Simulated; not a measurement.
Consider the following.

Nb2O5:
```
Nb2O5
1.0
    6.39587     2.44680     0.00000
   -6.39587     2.44680     0.00000
   -1.40465     0.00000     5.40051
Nb O
4 10
Cartesian
 -2.14493   1.18575   1.34693
  0.74028   3.70785   4.05357
  1.44261   1.18575   1.35332
 -2.84725   3.70785   4.04719
 -3.94720   2.10448   0.69137
  2.54256   2.78912   4.70914
  3.24488   2.10448   2.00888
 -4.64953   2.78912   3.39162
 -1.05348   4.37550   4.05038
 -0.35116   0.51810   1.35013
  0.03815   2.17866   5.25593
 -1.44279   2.71494   0.14458
 -2.14512   2.17866   2.84483
  0.74047   2.71494   2.55568
```

This is the r²SCAN-relaxed structure. Cartesian axes are those of the cell as given.

### Question
All from r²SCAN (plane waves, PAW), unless another level is named. Give the hole effective mass.

### Answer
1.9, 3.9, 4.4 mₑ (principal values).

### Question
Give the gap with spin–orbit coupling.

### Answer
3.06 eV.

### Question
And the HSE06 gap on the r²SCAN cell?

### Answer
4.07 eV.

### Question
Predict the conduction-band minimum.

### Answer
off the standard path, at k = (0.385, -0.385, -0.359) in fractions of the reciprocal vectors.

### Question
And the valence-band maximum?

### Answer
off the standard path, at k = (-0.115, 0.115, 0.062) in fractions of the reciprocal vectors.

Space group C2/c. The workflow started from a Materials Project entry (that database holds measured and hypothetical structures alike); the Crystallography Open Database files this formula in space group No. 15, but the cells were not matched. Its standing as an ambient phase is unchecked. Symmetry was held in the r²SCAN relaxation; its stability against distortions is not shown here. The run is not spin-polarised. Spin–orbit coupling is left out wherever it is not named.

Potentials: the earlier of the program's two PAW sets. The files were generated under PBE; for other functionals the program regenerates the frozen cores, and for LDA and PBEsol the local potential too.
